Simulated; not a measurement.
Input:

Input:
```yaml
crystal:
  lattice:
    - [3.7334454027, 0.0, 0.0]
    - [0.0, 3.7334454027, 0.0]
    - [0.0, 0.0, 3.7334454027]
  atoms:
    - { symbol: Ga, position: [0.0, 0.0, 0.0] }
    - { symbol: C, position: [0.5, 0.5, 0.5] }
    - { symbol: Ni, position: [0.0, 0.5, 0.5] }
    - { symbol: Ni, position: [0.5, 0.5, 0.0] }
    - { symbol: Ni, position: [0.5, 0.0, 0.5] }
kpoints:
  mp_grid: { grid: [8, 8, 8] }
  band_path:
    path:
      - [[0.0, 0.0, 0.0], [0.0, 0.5, 0.0], [0.5, 0.5, 0.0], [0.0, 0.0, 0.0], [0.5, 0.5, 0.5], [0.0, 0.5, 0.0]]  # Γ-X-M-Γ-R-X
      - [[0.5, 0.5, 0.5], [0.5, 0.5, 0.0]]  # R-M
    npoints: 12
basis: { xc_grid: 2 }
hamiltonian:
  xc: pbesol
  pseudopotentials: { paw: { folder: ./paw }, kind: paw_fr }
magnetization: { noncollinear: true, spin_orbit: true }
scf:
  n_extra_bands: 13
  convergence: { dr2_threshold: 0.0000000001 }
  occupations: { method: gaussian, width: 0.05 }
output: { eigenvalues: true }
```

Output (shortened):

```
Pseudopotential: Ga, paw, valence charge 13
Pseudopotential: C, paw, valence charge 4
Pseudopotential: Ni, paw, valence charge 18
Functional definition: PBEsol
non-collinear run that drives no moment, with spin-orbit …
Crystal: 5 atoms, lattice volume = 52.039 Å³
Basis set: ecut = 420 eV, 1021 PW (Γ), exchange–correlation on 50×50×50 points (8 copies of the dense FFT grid, shifted against one another)
Bands: 84, of which v1, the nominal top of the filled ones, is band 71 counted from 1 (70 counted from 0)
Symmetry: 48 space group operations + 48 with time reversal
k-points: 35 of 512
Projection manifold: j_resolved (fully-relativistic pseudo-atomic orbitals)
SCF iter   1: F=—  HF=-21407.536233 eV  |F-HF|=—  |Δ(HF+E_count)|=         —  Δρ=7.74e-2  dr2=3.81e0  dr2_m=0.00e0 (ungated)  ethr=3.10e-3  |M|=0.00e0 ∫|m|=0.00e0 μB  |m|>n=0.0e0 m-floor=0.0e0 τ_xc=0.0e0  β_m=0.30  ⟨swp⟩=6.2  Hψ=6583  notcnv=0  defer=36
preconditioner: auto → Kerker (q_TF=auto, 2.873 Å⁻¹)
spin=Noncollinear: Kerker preconditioning applied to the charge; magnetization (m_x, m_y, m_z) channels mix plain (no charge-response kernel on spin).
SCF iter   2: F=—  HF=-21406.939817 eV  |F-HF|=—  |Δ(HF+E_count)|=   5.96e-1  Δρ=4.78e-2  dr2=1.49e0  dr2_m=0.00e0 (ungated)  ethr=3.10e-3  |M|=0.00e0 ∫|m|=0.00e0 μB  |m|>n=0.0e0 m-floor=0.0e0 τ_xc=0.0e0  β_m=0.42  ⟨swp⟩=2.7  Hψ=2147  notcnv=0  defer=174
SCF iter   3: F=—  HF=-21406.609559 eV  |F-HF|=—  |Δ(HF+E_count)|=   3.30e-1  Δρ=2.92e-2  dr2=6.09e-1  dr2_m=0.00e0 (ungated)  ethr=2.09e-3  |M|=0.00e0 ∫|m|=0.00e0 μB  |m|>n=0.0e0 m-floor=0.0e0 τ_xc=0.0e0  β_m=0.41  ⟨swp⟩=2.1  Hψ=2109  notcnv=0  defer=174
SCF iter   4: F=—  HF=-21406.474673 eV  |F-HF|=—  |Δ(HF+E_count)|=   1.35e-1  Δρ=9.86e-3  dr2=6.61e-2  dr2_m=0.00e0 (ungated)  ethr=8.58e-4  |M|=0.00e0 ∫|m|=0.00e0 μB  |m|>n=0.0e0 m-floor=0.0e0 τ_xc=0.0e0  β_m=0.59  ⟨swp⟩=2.4  Hψ=1884  notcnv=0  defer=178
SCF iter   5: F=—  HF=-21406.454372 eV  |F-HF|=—  |Δ(HF+E_count)|=   2.03e-2  Δρ=4.75e-3  dr2=6.96e-3  dr2_m=0.00e0 (ungated)  ethr=9.30e-5  |M|=0.00e0 ∫|m|=0.00e0 μB  |m|>n=0.0e0 m-floor=0.0e0 τ_xc=0.0e0  β_m=0.64  ⟨swp⟩=2.1  Hψ=2138  notcnv=0  defer=178
SCF iter   6: F=—  HF=-21406.452494 eV  |F-HF|=—  |Δ(HF+E_count)|=   1.88e-3  Δρ=3.54e-3  dr2=4.07e-3  dr2_m=0.00e0 (ungated)  ethr=9.80e-6  |M|=0.00e0 ∫|m|=0.00e0 μB  |m|>n=0.0e0 m-floor=0.0e0 τ_xc=0.0e0  β_m=0.73  ⟨swp⟩=2.1  Hψ=2288  notcnv=0  defer=178
SCF iter   7: F=—  HF=-21406.451750 eV  |F-HF|=—  |Δ(HF+E_count)|=   7.43e-4  Δρ=7.29e-4  dr2=1.20e-4  dr2_m=0.00e0 (ungated)  ethr=5.73e-6  |M|=0.00e0 ∫|m|=0.00e0 μB  |m|>n=0.0e0 m-floor=0.0e0 τ_xc=0.0e0  β_m=0.80  ⟨swp⟩=2.0  Hψ=2259  notcnv=0  defer=178
SCF iter   8: F=—  HF=-21406.451789 eV  |F-HF|=—  |Δ(HF+E_count)|=   3.82e-5  Δρ=4.48e-4  dr2=5.74e-5  dr2_m=0.00e0 (ungated)  ethr=1.69e-7  |M|=0.00e0 ∫|m|=0.00e0 μB  |m|>n=0.0e0 m-floor=0.0e0 τ_xc=0.0e0  β_m=0.90  ⟨swp⟩=2.0  Hψ=2270  notcnv=0  defer=178
SCF iter  13: F=-21406.451771 eV  HF=-21406.451771 eV  |F-HF|=3.64e-11  |Δ(HF+E_count)|=  1.02e-10  Δρ=3.42e-7  dr2=4.89e-11  dr2_m=0.00e0 (ungated)  ethr=1.00e-12  |M|=0.00e0 ∫|m|=0.00e0 μB  |m|>n=0.0e0 m-floor=0.0e0 τ_xc=0.0e0  ⟨swp⟩=9.0  Hψ=5657  notcnv=0
SCF 1 converged in 13 iterations: F = -21406.451771 eV  dr2 = 4.89e-11
NSCF: frozen V_eff on 74 k-points
SCF converged after 13 iterations
Magnetization: |M| = 0.0000 μB,  M = (+0.0000, +0.0000, +0.0000) μB
Absolute magnetization: 0.0000 μB (∫|m|)
  site 0: m = (+0.0000, +0.0000, +0.0000) μB, |m| = 0.0000 μB  (R = 1.09 Å)
  site 1: m = (+0.0000, +0.0000, +0.0000) μB, |m| = 0.0000 μB  (R = 0.77 Å)
  site 2: m = (+0.0000, +0.0000, +0.0000) μB, |m| = 0.0000 μB  (R = 0.77 Å)
  site 3: m = (+0.0000, +0.0000, +0.0000) μB, |m| = 0.0000 μB  (R = 0.77 Å)
  site 4: m = (+0.0000, +0.0000, +0.0000) μB, |m| = 0.0000 μB  (R = 0.77 Å)
Free energy (F): -21406.451771 eV
Harris-Foulkes:  -21406.451771 eV  (|F-HF|=3.64e-11)
Internal energy: -21406.447748 eV  (E = F + TS)
E sigma→0 (E₀):  -21406.449760 eV
Entropy (-TS):   -0.004023 eV (-0.805 meV/atom)
Fermi energy:    16.703004 eV
--- Per-component energies (eV) ---
  E_band       = -874.191176
  E_kinetic    = 1225.721574
  E_local      = -10120.374089  (includes V_loc(G=0)·N_el)
  E_nonlocal   = -413.001185
  E_hartree    = 5598.578000
  E_xc         = -448.425249
  E_vxc        = -553.262940  (∫ρ·V_xc dr)
  E_paw        = -6917.942234  (= ΣΔE_a)
  E_vpaw       = -2210.432051  (= ΣTr[D̂ρ^β])
  E_aug_tail   = 0.001879  (compensation charges beyond the density's cutoff)
  E_ewald      = -10332.488505
  E_core_change = 1.482061  (= ΣΔE_core)
  E_smearing   = -0.004023  (= −TS)
  E_closure    =  0.000000  (closes the sum)
  Σ components = -21406.451771   (vs F -21406.451771, Δ=0.00e0)
  [band-id]    e_kinetic+e_local+e_nonlocal+2·e_hartree+e_vxc+e_vpaw+e_augmentation_tail = -874.190812   (vs E_band -874.191176, Δ=3.64e-4)
--- Band table (eV; the first three rows and the last of 35) ---
  k-point 0: bands = ["-86.5909", "-86.5909", "-86.5740", "-86.5740", "-86.5740", "-86.5740", "-48.6946", "-48.6946", "-48.6946", "-48.6946", "-48.6402", "-48.6402", "-46.6532", "-46.6532", "-46.5840", "-46.5840", "-46.5840", "-46.5840", "-46.2241", …
  k-point 1: bands = ["-86.5903", "-86.5903", "-86.5745", "-86.5745", "-86.5739", "-86.5739", "-48.6946", "-48.6946", "-48.6927", "-48.6927", "-48.6420", "-48.6420", "-46.6509", "-46.6509", "-46.5862", "-46.5862", "-46.5839", "-46.5839", "-46.2244", …
  k-point 2: bands = ["-86.5887", "-86.5887", "-86.5761", "-86.5761", "-86.5739", "-86.5739", "-48.6946", "-48.6946", "-48.6876", "-48.6876", "-48.6471", "-48.6471", "-46.6443", "-46.6443", "-46.5923", "-46.5923", "-46.5835", "-46.5835", "-46.2250", …
  k-point 34: bands = ["-86.5796", "-86.5796", "-86.5796", "-86.5796", "-86.5796", "-86.5796", "-48.6967", "-48.6967", "-48.6672", "-48.6672", "-48.6672", "-48.6672", "-46.6318", "-46.6318", "-46.5931", "-46.5931", "-46.5931", "-46.5931", "-46.2597", …
```

Cost: around 80 core-seconds (rough) on shared cores.

Space group Pm-3m (anti-perovskite). A made-up cell: these elements were put on the sites of a structure type; the Crystallography Open Database copy checked does not list it. Whether it is the stable phase at ambient conditions was not checked. Symmetry was held in the PBEsol relaxation; its stability against distortions is not shown here. No spin polarisation was allowed.

Potentials: the earlier of the program's two PAW sets. The files were generated under PBE; for other functionals the program regenerates the frozen cores, and for LDA and PBEsol the local potential too.

The program is a plane-wave DFT code.
